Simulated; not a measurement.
ZrTa:
```xyz
2
Lattice="0.0000 2.8212 2.8212 2.8212 0.0000 2.8212 2.8212 2.8212 0.0000" Properties=species:S:1:pos:R:3 pbc="T T T"
Ta     0.0000     0.0000     0.0000
Zr     2.8212     2.8212     2.8212
```

Relaxed with r²SCAN. Special points in fractions of this cell's reciprocal vectors: Γ (0.000, 0.000, 0.000); X (0.500, 0.000, 0.500); U (0.625, 0.250, 0.625); K (0.375, 0.375, 0.750); L (0.500, 0.500, 0.500); W (0.500, 0.250, 0.750).

List the band energies nearest the Fermi level at these points for r²SCAN (plane waves, PAW).

In eV from the Fermi level; about four levels below and three above (degenerate sets whole), none deeper than 8.9 eV; points with the same levels are listed once.

| k | below | above |
|---|---|---|
| Γ | -2.27 -2.27 -1.83 -1.83 -1.83 | 6.35 6.35 6.35 |
| X | -3.55 -3.04 -1.32 -0.78 | 0.13 2.55 2.55 |
| U | -2.06 -1.10 -1.02 -0.50 | 1.69 3.40 3.55 |
| L | -2.77 -2.30 | 0.37 0.37 0.80 0.80 |
| W | -2.11 -2.11 -2.08 -1.31 | 0.70 1.25 2.64 |

Space group Fm-3m (rock salt). The start of the workflow was typed in or built on a structure type; neither database checked (COD, Materials Project) lists it. Its standing as an ambient phase is unchecked. The cell was relaxed with r²SCAN under the symmetry of its start. At this level the phase is mechanically unstable. The run is not spin-polarised. Its formation energy is positive at this level; the cell is hypothetical. Scalar-relativistic: spin–orbit coupling is off unless named, which matters more the heavier the elements.

Potentials: the earlier of the program's two PAW sets. The files were generated under PBE; for other functionals the program regenerates the frozen cores, and for LDA and PBEsol the local potential too.
